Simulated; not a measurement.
Input file for the program:

Input:
```yaml
crystal:
  lattice:
    - [3.7957608627, 0.0, 0.0]
    - [0.0, 3.7957608627, 0.0]
    - [0.0, 0.0, 4.672320523]
  atoms:
    - { symbol: C, position: [0.9239350706, 0.0760649294, 0.75] }
    - { symbol: C, position: [0.4239350706, 0.4239350706, 0.0] }
    - { symbol: C, position: [0.0760649294, 0.9239350706, 0.25] }
    - { symbol: C, position: [0.5760649294, 0.5760649294, 0.5] }
    - { symbol: C, position: [0.6211512578, 0.1670604388, 0.5336238311] }
    - { symbol: C, position: [0.3329395612, 0.1211512578, 0.7836238311] }
    - { symbol: C, position: [0.3788487422, 0.8329395612, 0.0336238311] }
    - { symbol: C, position: [0.6670604388, 0.8788487422, 0.2836238311] }
    - { symbol: C, position: [0.1211512578, 0.3329395612, 0.2163761689] }
    - { symbol: C, position: [0.8329395612, 0.3788487422, 0.9663761689] }
    - { symbol: C, position: [0.8788487422, 0.6670604388, 0.7163761689] }
    - { symbol: C, position: [0.1670604388, 0.6211512578, 0.4663761689] }
kpoints:
  mp_grid: { grid: [7, 7, 6] }
hamiltonian:
  xc: r2scan
  pseudopotentials: { paw: { folder: ./paw }, kind: paw }
scf:
  occupations: { method: gaussian, width: 0.01 }
relax:
  f_tol: 0.002
  max_steps: 60
  cell: { stress_tol: 0.03 }
output: { eigenvalues: true }
```

Output (shortened):

```
Pseudopotential: C, paw, valence charge 4
Functional definition: r2SCAN
Crystal: 12 atoms, lattice volume = 67.318 Å³
Basis set: ecut = 500 eV, 1705 PW (Γ), exchange–correlation on 120×120×144 points (64 copies of the dense FFT grid, shifted against one another)
Bands: 36, of which v1, the nominal top of the filled ones, is band 24 counted from 1 (23 counted from 0)
Symmetry: 8 space group operations
Space group: P41212 (ITA 92), of the structure as read, at distance tolerance 4.1e-5 Å
k-points: 40 of 294 (time reversal used)
SCF iter   1: F=—  HF=-3007.231814 eV  |F-HF|=—  |Δ(HF+E_count)|=         —  Δρ=1.20e-1  dr2=5.87e0  dr2_τ=2.23e0  ethr=3.10e-3  ⟨swp⟩=5.9  Hψ=6094  notcnv=0  defer=54
preconditioner: auto → Resta (q_TF=auto, 2.579 Å⁻¹)
SCF iter   2: F=—  HF=-3007.319898 eV  |F-HF|=—  |Δ(HF+E_count)|=   8.81e-2  Δρ=6.95e-2  dr2=1.97e0  dr2_τ=4.19e-2  ethr=3.10e-3  ⟨swp⟩=3.0  Hψ=2970  notcnv=0  defer=225
SCF iter   3: F=—  HF=-3007.385185 eV  |F-HF|=—  |Δ(HF+E_count)|=   6.53e-2  Δρ=5.46e-3  dr2=1.08e-2  dr2_τ=2.70e-3  ethr=3.10e-3  ⟨swp⟩=3.0  Hψ=2400  notcnv=0  defer=225
SCF iter   4: F=—  HF=-3007.392242 eV  |F-HF|=—  |Δ(HF+E_count)|=   7.06e-3  Δρ=1.66e-3  dr2=9.28e-4  dr2_τ=2.30e-4  ethr=2.26e-5  ⟨swp⟩=2.3  Hψ=2335  notcnv=0  defer=225
SCF iter   5: F=—  HF=-3007.392891 eV  |F-HF|=—  |Δ(HF+E_count)|=   6.49e-4  Δρ=2.63e-4  dr2=1.98e-5  dr2_τ=3.66e-6  ethr=1.93e-6  ⟨swp⟩=2.0  Hψ=2344  notcnv=0  defer=225
SCF iter   6: F=—  HF=-3007.392902 eV  |F-HF|=—  |Δ(HF+E_count)|=   1.13e-5  Δρ=5.13e-5  dr2=8.83e-7  dr2_τ=1.08e-7  ethr=4.12e-8  ⟨swp⟩=2.3  Hψ=2463  notcnv=0  defer=225
SCF iter   7: F=-3007.392903 eV  HF=-3007.392903 eV  |F-HF|=9.41e-9  |Δ(HF+E_count)|=   9.69e-7  Δρ=5.79e-6  dr2=1.08e-8  dr2_τ=9.03e-10  ethr=2.08e-10  ⟨swp⟩=12.2  Hψ=7660  notcnv=0
SCF 1 converged in 7 iterations: F = -3007.392903 eV  dr2 = 1.08e-8
relax step   1: F+E_penalty+E_count = -3007.39290294 eV  Δ(F+E_penalty+E_count) = +0.000e0 eV  max|allowed force component| = 2.528e-3 eV/Å  Δτ_max = 0.0000 Å  P = -0.008 GPa  Ω = 67.318 Å³  (7 SCF iters, dr2 threshold 1.00e-7 eV, accepted)
Crystal: 12 atoms, lattice volume = 67.317 Å³
iter 1 solved again at ethr=1.14e-10 eV; its pass at ethr=3.10e-3 eV (dr2=5.49e-8 eV) is discarded
SCF iter   1: F=—  HF=-3007.392904 eV  |F-HF|=—  |Δ(HF+E_count)|=         —  Δρ=1.02e-5  dr2=4.21e-8  dr2_τ=7.00e-8  ethr=1.14e-10  ⟨swp⟩=3.1  Hψ=5815  notcnv=0
preconditioner: auto → Resta (q_TF=auto, 2.579 Å⁻¹)
SCF iter   2: F=—  HF=-3007.392904 eV  |F-HF|=—  |Δ(HF+E_count)|=   1.94e-8  Δρ=5.82e-6  dr2=1.35e-8  dr2_τ=3.22e-10  ethr=8.77e-11  ⟨swp⟩=2.0  Hψ=2338  notcnv=0
SCF iter   3: F=-3007.392904 eV  HF=-3007.392904 eV  |F-HF|=6.68e-11  |Δ(HF+E_count)|=   1.17e-9  Δρ=5.57e-7  dr2=1.67e-10  dr2_τ=2.79e-11  ethr=1.00e-12  ⟨swp⟩=3.1  Hψ=5627  notcnv=0
SCF 2 converged in 3 iterations: F = -3007.392904 eV  dr2 = 1.67e-10
relax step   2: F+E_penalty+E_count = -3007.39290365 eV  Δ(F+E_penalty+E_count) = -7.120e-7 eV  max|allowed force component| = 1.135e-3 eV/Å  Δτ_max = 0.0000 Å  P = -0.003 GPa  Ω = 67.317 Å³  energy of the carried Pulay correction = +1.651e-7 eV  (3 SCF …
Crystal: 12 atoms, lattice volume = 67.317 Å³
iter 1 solved again at ethr=4.46e-8 eV; its pass at ethr=3.10e-3 eV (dr2=2.14e-5 eV) is discarded
SCF iter   1: F=—  HF=-3007.392904 eV  |F-HF|=—  |Δ(HF+E_count)|=         —  Δρ=6.77e-7  dr2=1.76e-10  dr2_τ=5.38e-11  ethr=4.46e-8  ⟨swp⟩=4.2  Hψ=11109  notcnv=0
preconditioner: auto → Resta (q_TF=auto, 2.579 Å⁻¹)
SCF iter   2: F=—  HF=-3007.392904 eV  |F-HF|=—  |Δ(HF+E_count)|=   2.98e-7  Δρ=3.71e-7  dr2=7.15e-11  dr2_τ=5.03e-12  ethr=1.00e-12  ⟨swp⟩=3.6  Hψ=3314  notcnv=0
SCF iter   3: F=-3007.392904 eV  HF=-3007.392904 eV  |F-HF|=7.28e-12  |Δ(HF+E_count)|=  3.23e-11  Δρ=1.51e-7  dr2=1.06e-11  dr2_τ=9.59e-13  ethr=1.00e-12  ⟨swp⟩=4.9  Hψ=4487  notcnv=0
SCF 3 converged in 3 iterations: F = -3007.392904 eV  dr2 = 1.06e-11
relax step   3: F+E_penalty+E_count = -3007.39290419 eV  Δ(F+E_penalty+E_count) = -5.448e-7 eV  max|allowed force component| = 1.136e-3 eV/Å  Δτ_max = 0.0000 Å  P = -0.003 GPa  Ω = 67.317 Å³  stress off target by 1.57e-2 GPa  SCF on the basis re-selected at …
basis re-selected at this cell: Δ(F+E_penalty+E_count) = -5.448e-7 eV, ΔP =  0.000 GPa vs the last step
the relaxation is at rest under the 8 symmetry operations that the run kept from its start: a minimum is not shown …
SCF converged after 3 iterations
Stability not checked: this state was not tested for a lower state beside it, because too few of the mixer's solves of this state at the end of the SCF gave a …
Free energy (F): -3007.392904 eV
Harris-Foulkes:  -3007.392904 eV  (|F-HF|=7.28e-12)
Internal energy: -3007.392904 eV  (E = F + TS)
E sigma→0 (E₀):  -3007.392904 eV
Fermi energy:    15.023646 eV
--- Per-component energies (eV) ---
  E_band       = 206.402623
  E_kinetic    = 1061.899652
  E_local      = -596.803204  (includes V_loc(G=0)·N_el)
  E_nonlocal   = 273.684705
  E_hartree    = 142.546314
  E_xc         = -559.530225
  E_vxc        = -768.476419  (∫ρ·V_xc dr)
  E_paw        = -1215.128006  (= ΣΔE_a)
  E_vpaw       = -89.037920  (= ΣTr[D̂ρ^β])
  E_aug_tail   = 0.000016  (compensation charges beyond the density's cutoff)
  E_vtau       = 40.043187  (kinetic-family band-sum trace: ∫τ·v_τ [+ j·A + Jᵃ·Aᵃ] dr)
  E_ewald      = -2113.764870
  E_core_change = -0.297287  (= ΣΔE_core)
  E_smearing   =  0.000000  (= −TS)
  E_closure    = 0.000000  (closes the sum)
  Σ components = -3007.392904   (vs F -3007.392904, Δ=0.00e0)
  [band-id]    e_kinetic+e_local+e_nonlocal+2·e_hartree+e_vxc+e_vpaw+e_augmentation_tail+e_vtau = 206.402646   (vs E_band 206.402623, Δ=2.27e-5)
--- Forces (eV/Å), atoms counted from 1 ---
  atom   1  C      0.00113618    -0.00113618     0.00000000
  atom   2  C      0.00113618     0.00113618     0.00000000
  atom   3  C     -0.00113618     0.00113618     0.00000000
  atom   4  C     -0.00113618    -0.00113618     0.00000000
  atom   5  C     -0.00040226     0.00086112    -0.00049354
  atom   6  C     -0.00086112    -0.00040226    -0.00049354
  atom   7  C      0.00040226    -0.00086112    -0.00049354
  atom   8  C      0.00086112     0.00040226    -0.00049354
  atom   9  C     -0.00040226    -0.00086112     0.00049354
  atom  10  C     -0.00086112     0.00040226     0.00049354
  atom  11  C      0.00040226     0.00086112     0.00049354
  atom  12  C      0.00086112    -0.00040226     0.00049354
  max |Σ_I F_I| component: 5.55e-17 eV/Å
--- Stress (GPa, compression-positive) ---
       -0.012219       0.000000       0.000000
        0.000000      -0.012219       0.000000
        0.000000       0.000000       0.015700
  P = ⅓ Tr σ = -0.0029 GPa (-0.029 kbar)
--- Band table (eV; the first three rows and the last of 40) ---
  k-point 0: bands = ["-9.4109", "-4.3423", "-4.3423", "-1.1644", "-0.8585", "-0.2862", "-0.2862", "3.4985", "3.5296", "3.5296", "3.7696", "4.9167", "5.1442", "5.7912", "5.7912", "7.1330", "7.9611", "7.9611", "8.3315", "8.5471", "10.3598", "10.5888", …
  k-point 1: bands = ["-9.2591", "-5.7779", "-2.8613", "-1.0436", "-0.7585", "-0.3620", "0.0183", "2.2774", "3.0151", "3.2376", "3.7664", "4.8366", "5.8889", "6.3031", "6.6038", "7.1886", "7.7412", "8.0341", "8.2359", "8.9135", "10.3615", "10.3818", …
  k-point 2: bands = ["-8.8062", "-7.0398", "-1.5061", "-0.7049", "-0.5027", "-0.2711", "0.2145", "0.9923", "2.5301", "2.7683", "2.9457", "5.0819", "6.4899", "7.0545", "7.3060", "7.3418", "7.4591", "8.1518", "8.7762", "9.1564", "10.1580", "10.5000", …
  k-point 39: bands = ["-5.4955", "-5.4955", "-4.4321", "-4.4321", "-2.5659", "-2.5659", "-1.5720", "-1.5720", "5.8256", "5.8256", "6.5353", "6.5353", "7.1341", "7.1341", "7.7663", "7.7663", "9.2083", "9.2083", "9.7804", "9.7804", "10.3504", "10.3504", …
--- Relaxed structure (2 steps of the walk, 2 accepted, 1 SCFs on fresh bases) ---
  F+E_penalty+E_count = -3007.39290419 eV   max|allowed force component| = 1.136e-3 eV/Å   (the final SCF, on the basis selected at the relaxed cell)
  cell:  # Å, volume = 67.3172 Å³
    - [3.7957760641395626, 0.0, 0.0]
    - [0.0, 3.7957760641395626, 0.0]
    - [0.0, 0.0, 4.67223911523806]
  atoms:
    - { symbol: C, position: [0.9239413303303813, 0.07605866966961874, 0.75] }
    - { symbol: C, position: [0.42394133033038134, 0.42394133033038134, 0.0] }
    - { symbol: C, position: [0.07605866966961874, 0.9239413303303813, 0.25] }
    - { symbol: C, position: [0.5760586696696187, 0.5760586696696187, 0.5] }
    - { symbol: C, position: [0.6211493014789733, 0.16706562122766092, 0.533627580422921] }
    - { symbol: C, position: [0.33293437877233906, 0.1211493014789734, 0.7836275804229209] }
    - { symbol: C, position: [0.3788506985210266, 0.8329343787723392, 0.03362758042292109] }
    - { symbol: C, position: [0.6670656212276609, 0.8788506985210266, 0.2836275804229211] }
    - { symbol: C, position: [0.1211493014789734, 0.33293437877233906, 0.2163724195770789] }
    - { symbol: C, position: [0.8329343787723392, 0.3788506985210266, 0.9663724195770789] }
    - { symbol: C, position: [0.8788506985210266, 0.6670656212276609, 0.7163724195770789] }
    - { symbol: C, position: [0.16706562122766092, 0.6211493014789733, 0.466372419577079] }
```

Cost: very roughly 60 core-seconds on shared cores.

Space group P4_12_12. The start of the workflow was typed in or built on a structure type; neither database checked (COD, Materials Project) lists it. It is not the phase usual at ambient conditions (space group No. 194, 227). The r²SCAN relaxation kept the symmetry of its start; whether a distortion lowers the energy is not shown.

Potentials: the earlier of the program's two PAW sets. The files were generated under PBE; for other functionals the program regenerates the frozen cores, and for LDA and PBEsol the local potential too.

The program is a plane-wave DFT code.
